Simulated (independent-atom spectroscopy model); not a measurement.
Model calculation of the angle-resolved photoelectron peak ratio of a uniform film on a substrate, with effective attenuation lengths from TPP-2M inelastic mean free paths (nominal band gaps) corrected for elastic scattering by the single-scattering albedo, Dirac-Hartree-Slater cross sections, magic-angle geometry in the dipole approximation. Angles are from the surface normal. Film Sc (2.69 g/cm³) on Si (2.33 g/cm³), photon energy 9251.7 eV, peaks Sc 1s (film) and Si 1s (substrate).

Attenuation lengths: 8.98 nm for the film peak in the film, 13.3 nm for the substrate peak in the film and 12.1 nm in the substrate.

Q: The model is R = R∞·[1 − exp(−d/(L_f cos θ))]/exp(−d/(L_s cos θ)), with L_f and L_s the lengths of the film and substrate peaks in the film, and R∞ = 2.455 the ratio of the two bulk signals. How thick is the film?

```
emission angle (°)  film/substrate ratio
                 0                  11.8
                10                  12.1
                20                  13.3
                30                  15.7
                40                  20.5
                45                  24.8
                50                  31.7
                55                  43.6
```

A: d = 22 nm. At normal emission 1 − exp(−d/L_f) = 0.914 and exp(−d/L_s) = 0.190, which gives R ≈ 11.8.
